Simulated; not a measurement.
**BaIrO$_{3}$: computed property card**

BaIrO$_{3}$ (cubic perovskite, space group No. 221), a = b = c = 4.0251 Å, α = β = γ = 90.00°.

Space group Pm-3m (No. 221), cubic perovskite; conventional cell a = b = c = 4.0251 Å, α = β = γ = 90.00°.

Method: r²SCAN (plane waves, PAW). The cell and atoms are relaxed at this level. Other levels are named where they apply.

### Cell and energy

```
Quantity                                                       Value
-----------------------------------------------------  -------------
Volume per atom                                             13.04 Å³
Density                                                   9.61 g/cm³
Formation energy from the elements (no fitted shifts)  -1.68 eV/atom
```

### Electronic structure

```
Item                                                                         Value
------------------------------------  --------------------------------------------
Electronic character                                             metallic (no gap)
Density of states at the Fermi level  0.65 states/eV per atom (mean over ±0.08 eV)
Gap with spin–orbit coupling                                       none (metallic)
```

### Mechanics

```
Item                                                                          Result
--------------------------------------------  --------------------------------------
Bulk modulus (Birch–Murnaghan fit)                                           186 GPa
Pressure derivative B′                                                           4.6
Elastic constants (relaxed ions, GPa)               C11 = 289, C12 = 133, C44 = 82.6
Mechanical stability                          stable (all eigenvalues of C positive)
Hill bulk and shear moduli                                          185 and 80.7 GPa
Young's modulus                                                              211 GPa
Poisson's ratio                                                                 0.31
Debye temperature from the elastic constants                                   410 K
```

### Phonons

```
Quantity                                       Result
-----------------------------  ----------------------
Highest zone-centre frequency               518 cm^-1
Zone-centre stability          no imaginary mode at Γ
```

### Charges

```
Quantity                              Result
-------------  -----------------------------
Bader charges  Ir +1.80, Ba +1.60, O -1.13 e
```

The workflow started from an entry of the Crystallography Open Database (COD). Its standing as an ambient phase is unchecked. The cell was relaxed with r²SCAN under the symmetry of its start. The run is not spin-polarised. With an odd number of electrons in the cell and no spin polarisation, the count alone makes it a metal. As this level gives no gap, shear constants depend on the k-mesh and smearing (Fermi–Dirac, 0.1 eV here). As this level gives no gap, phonon frequencies hold no LO–TO term and depend on the k-mesh and smearing (Fermi–Dirac, 0.1 eV here). The references are the lowest solids computed at this level, not always the standard phases (solids in place of the gases). Scalar-relativistic: spin–orbit coupling is off unless named, which matters more the heavier the elements.

Potentials: the later of the program's two PAW sets.
